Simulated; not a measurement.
## Calculated electric field gradients for Sr₃AlN₃

The cell is a Materials Project structure (computed, not necessarily an observed phase).

Space group P6_3/m (No. 176); a = 7.6614, c = 5.3959 Å, γ = 120.00°.

| site | Wyckoff | site symmetry | x | y | z |
| --- | --- | --- | --- | --- | --- |
| Sr | 6h | m.. | 0.9278 | 0.6406 | 0.2500 |
| Al | 2c | -6.. | 0.6667 | 0.3333 | 0.7500 |
| N | 6h | m.. | 0.8939 | 0.5895 | 0.7500 |

One atom of each set is listed.

Level of theory: DFT, r2SCAN, plane waves and PAW, scalar-relativistic, 500 eV cutoff, Γ-centred 4×4×5 k-points, Fermi–Dirac smearing 0.02 eV.

C_Q = eQV_zz/h, which is 24.18 MHz for Q = 1 b and V_zz = 10²¹ V/m²; η = (V_xx − V_yy)/V_zz. ν_Q = 3|C_Q|/[2I(2I − 1)].

⁸⁷Sr: I = 9/2, Q = 305.0 mb; Al-27: I = 5/2, Q = 146.6 mb; 14N: I = 1, Q = 20.44 mb. Quadrupole moments are those of Pyykkö's year-2017 table.

Task: Give the quadrupolar parameters of the distinct sites.

Result: 

| site | atoms | first shell | C_Q (MHz) | η | ν_Q (MHz) |
| --- | --- | --- | --- | --- | --- |
| Sr | 6 | 5 N at 2.55–2.83 Å | 85.0 | 0.03 | 3.54 |
| Al | 2 | 3 N at 1.86 Å | 23.8 | 0.00 | 3.58 |
| N | 6 | 1 Al at 1.86 Å; also 5 Sr at 2.55–2.83 Å | -1.07 | 0.32 | 1.60 |

An axis of threefold or higher order runs through Al, so V_zz lies along it and η is zero.

Without spin–orbit coupling (the program notes it for Sr) the gradients can shift by some per cent, and by up to a factor of two, as the program warns. With these PAW files V_zz is typically within 2 to 3 % of all-electron values, but misses above 10 % occur on Al.

Hardware: 1 thread of Intel Xeon Platinum 8259CL CPU @ 2.50GHz (Skylake/Cascade Lake) (x86_64; 4 cores open to the job, memory cap 2.5 GiB, no GPU), a shared host with a load of 0.6 a core. Wall time 38 s, CPU time 38 s, peak memory 1.3 GiB.
